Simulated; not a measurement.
MnGe:
```cif
data_Ge4Mn4
_chemical_formula_sum 'Mn4 Ge4'
_space_group_name_H-M_alt 'P 1'
_space_group_IT_number 1
_cell_length_a 4.80199
_cell_length_b 4.80199
_cell_length_c 4.80199
_cell_angle_alpha 90.000
_cell_angle_beta 90.000
_cell_angle_gamma 90.000
loop_
_space_group_symop_operation_xyz
  'x, y, z'
loop_
_atom_site_label
_atom_site_type_symbol
_atom_site_fract_x
_atom_site_fract_y
_atom_site_fract_z
_atom_site_occupancy
Mn1 Mn 0.63804 0.13804 0.36196 1
Mn2 Mn 0.86196 0.86196 0.86196 1
Mn3 Mn 0.13804 0.36196 0.63804 1
Mn4 Mn 0.36196 0.63804 0.13804 1
Ge1 Ge 0.34231 0.84231 0.65769 1
Ge2 Ge 0.15769 0.15769 0.15769 1
Ge3 Ge 0.84231 0.65769 0.34231 1
Ge4 Ge 0.65769 0.34231 0.84231 1
```
The run started spin-polarised and ended ferromagnetic.

Relaxed with r²SCAN.

Problem. Which orbitals make up the states near the Fermi level in plane-wave PAW r²SCAN?

Solution. Within 0.5 eV of the Fermi level: Mn 3d 70 %, Ge 4p 19 %, Ge 4s 6 %. Projections are on Löwdin-orthogonalised atomic valence shells; empty p or d shells of many metals are not among them.

Problem. Tabulate the density of states.

Solution. States/eV per cell of 8 atoms, in 0.25 eV bins, energy from the Fermi level.

| E (eV) | total | Mn 3d | Ge 4p | Ge 4s |
|---|---|---|---|---|
| -7.85 | 1.63 | 0.36 | 0.15 | 1.05 |
| -7.60 | 0.00 | 0.00 | 0.00 | 0.00 |
| -7.35 | 0.00 | 0.00 | 0.00 | 0.00 |
| -7.10 | 0.00 | 0.00 | 0.00 | 0.00 |
| -6.85 | 0.07 | 0.01 | 0.05 | 0.00 |
| -6.60 | 1.10 | 0.12 | 0.76 | 0.04 |
| -6.35 | 1.35 | 0.20 | 0.89 | 0.07 |
| -6.10 | 1.69 | 0.31 | 1.08 | 0.10 |
| -5.85 | 2.67 | 0.65 | 1.62 | 0.15 |
| -5.60 | 3.55 | 0.85 | 2.17 | 0.20 |
| -5.35 | 3.05 | 0.88 | 1.71 | 0.19 |
| -5.10 | 2.50 | 0.61 | 1.51 | 0.16 |
| -4.85 | 4.06 | 1.33 | 2.25 | 0.19 |
| -4.60 | 4.07 | 1.33 | 2.30 | 0.21 |
| -4.35 | 3.77 | 1.52 | 1.85 | 0.20 |
| -4.10 | 5.10 | 2.61 | 2.09 | 0.20 |
| -3.85 | 4.99 | 2.82 | 1.83 | 0.16 |
| -3.60 | 5.33 | 3.35 | 1.64 | 0.17 |
| -3.35 | 7.97 | 5.79 | 1.73 | 0.21 |
| -3.10 | 10.42 | 8.09 | 1.79 | 0.21 |
| -2.85 | 7.70 | 5.83 | 1.42 | 0.17 |
| -2.60 | 7.36 | 5.47 | 1.44 | 0.17 |
| -2.35 | 8.49 | 6.42 | 1.65 | 0.16 |
| -2.10 | 10.77 | 8.54 | 1.67 | 0.23 |
| -1.85 | 8.55 | 6.89 | 1.23 | 0.16 |
| -1.60 | 6.17 | 4.82 | 0.99 | 0.14 |
| -1.35 | 7.01 | 4.96 | 1.50 | 0.14 |
| -1.10 | 9.12 | 6.46 | 1.93 | 0.21 |
| -0.85 | 3.52 | 2.56 | 0.66 | 0.08 |
| -0.60 | 4.59 | 3.51 | 0.71 | 0.09 |
| -0.35 | 5.24 | 3.85 | 0.90 | 0.23 |
| -0.10 | 4.16 | 2.88 | 0.82 | 0.27 |
| 0.15 | 3.85 | 2.62 | 0.76 | 0.29 |
| 0.40 | 3.76 | 2.58 | 0.77 | 0.27 |
| 0.65 | 3.22 | 2.17 | 0.66 | 0.24 |
| 0.90 | 4.87 | 3.38 | 0.93 | 0.33 |
| 1.15 | 5.83 | 4.35 | 0.86 | 0.32 |
| 1.40 | 6.10 | 4.54 | 0.91 | 0.35 |
| 1.65 | 6.57 | 5.24 | 0.79 | 0.26 |
| 1.90 | 6.13 | 4.69 | 0.87 | 0.29 |
| 2.15 | 3.84 | 2.68 | 0.75 | 0.22 |
| 2.40 | 8.22 | 6.10 | 1.45 | 0.30 |
| 2.65 | 4.30 | 2.74 | 0.94 | 0.39 |
| 2.90 | 4.66 | 2.72 | 1.14 | 0.52 |
| 3.15 | 4.30 | 2.14 | 1.29 | 0.50 |
| 3.40 | 5.63 | 2.95 | 1.63 | 0.54 |
| 3.65 | 4.39 | 1.81 | 1.64 | 0.39 |
| 3.90 | 3.23 | 1.07 | 1.43 | 0.24 |
| 4.15 | 4.71 | 1.80 | 1.90 | 0.36 |
| 4.40 | 4.08 | 1.26 | 1.88 | 0.24 |
| 4.65 | 3.69 | 1.05 | 1.75 | 0.20 |

Space group P2_13. The workflow started from a Materials Project entry (that database holds measured and hypothetical structures alike); the Crystallography Open Database copy checked does not list it. Whether it is the stable phase at ambient conditions was not checked. Symmetry was held in the r²SCAN relaxation; whether a distortion lowers the energy is not shown. Spin order of the final state: ferromagnetic, chosen from 5 collinear starts compared on coarse meshes (ties went to the first, and starts can fall back to one state), not a proven ground state. Other orbital occupations within this spin state were not tried. For itinerant 3d metals, meta-GGAs of the SCAN family and hybrids are commonly reported to give too large moments. Spin–orbit coupling is left out wherever it is not named.

Potentials: the later of the program's two PAW sets.
